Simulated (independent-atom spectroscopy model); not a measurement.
Line intensities are computed for a thin foil, without absorption or detector efficiency. Only a fixed set of main lines is modelled (Kα, Kβ; from Sc Lℓ, Lη, Lα, Lβ1-4,6,15, Lγ1-3; from Gd Mα and Mβ, which are rough), and Siegbahn partners within 80 eV are merged at their weighted mean. Lines under 0.5 % are left out. Conditions: 80 keV beam, spectrum up to 10 keV.

Task: Every element of the compound shows at least one peak. Which elements are present, and in what ratio?

```
energy (keV)  relative intensity
       2.634                 2.3
       2.767                 3.7
       2.806                0.70
       2.957                 1.1
       2.984                62.9
       3.133               100.0
       3.151                23.8
       3.223                 5.8
       3.317                38.5
       3.348                 5.8
       3.389                 9.7
       3.430                0.72
       3.520                 2.2
       3.528                10.1
       3.718                 4.0
       3.747                 1.0
       3.951                 1.8
```

In this model the signal per atom, relative to the largest, is 1.00 for the peak at 2.984, 0.993 for the peak at 3.133.

Result: Cd₈Ag₅. Assignments: 2.634 Ag Lℓ, 2.767 Cd Lℓ, 2.806 Ag Lη, 2.957 Cd Lη, 2.984 Ag Lα1,2, 3.133 Cd Lα1,2, 3.151 Ag Lβ1, 3.223 Ag Lβ3,4, 3.317 Cd Lβ1, 3.348 Ag Lβ2,15, 3.389 Cd Lβ3,4, 3.430 Cd Lβ6, 3.520 Ag Lγ1, 3.528 Cd Lβ2,15, 3.718 Cd Lγ1, 3.747 Ag Lγ2,3, 3.951 Cd Lγ2,3. Intensity over signal per atom gives Ag 62.9/1.00 ≈ 63, Cd 100.0/0.993 ≈ 100, in the ratio 5 : 8.
